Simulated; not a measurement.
Zr:
```cif
data_Zr2
_chemical_formula_sum 'Zr2'
_space_group_name_H-M_alt 'Im-3m'
_space_group_IT_number 229
_space_group_name_Hall '-I 4 2 3'
_cell_length_a 3.58171
_cell_length_b 3.58171
_cell_length_c 3.58171
_cell_angle_alpha 90.000
_cell_angle_beta 90.000
_cell_angle_gamma 90.000
loop_
_atom_site_label
_atom_site_type_symbol
_atom_site_symmetry_multiplicity
_atom_site_Wyckoff_symbol
_atom_site_fract_x
_atom_site_fract_y
_atom_site_fract_z
_atom_site_occupancy
Zr1 Zr 2 a 0.00000 0.00000 0.00000 1
```
(The calculation used a cell of 1 atom; values per cell refer to that cell.)

Relaxed with r²SCAN (plane waves, PAW). Indices refer to the conventional cell of Im-3m, a = 3.5817 Å, b = 3.5817 Å, c = 3.5817 Å, α = 90.00°, β = 90.00°, γ = 90.00°.

Question: Simulate the powder diffraction pattern (Ag Kα, λ = 0.560885 Å; lines above 1 %) up to 2θ = 30°.

Answer: Simulated powder pattern, Ag Kα, λ = 0.560885 Å (kinematic, ideal powder, no thermal factors, no anomalous dispersion; the 30 strongest lines at most, above 1 %, up to 2θ = 30°):

| 2θ (°) | d (Å) | I/Imax (%) | hkl |
|---|---|---|---|
| 12.71 | 2.533 | 100 | (110) |
| 18.02 | 1.791 | 19 | (200) |
| 22.11 | 1.462 | 42 | (211) |
| 25.59 | 1.266 | 13 | (220) |
| 28.67 | 1.133 | 19 | (310) |

This is a known high-temperature phase of the composition, computed here at zero pressure and temperature. Symmetry was held in the r²SCAN relaxation. At this level the phase is mechanically unstable. No spin polarisation was allowed.

Potentials: the earlier of the program's two PAW sets.
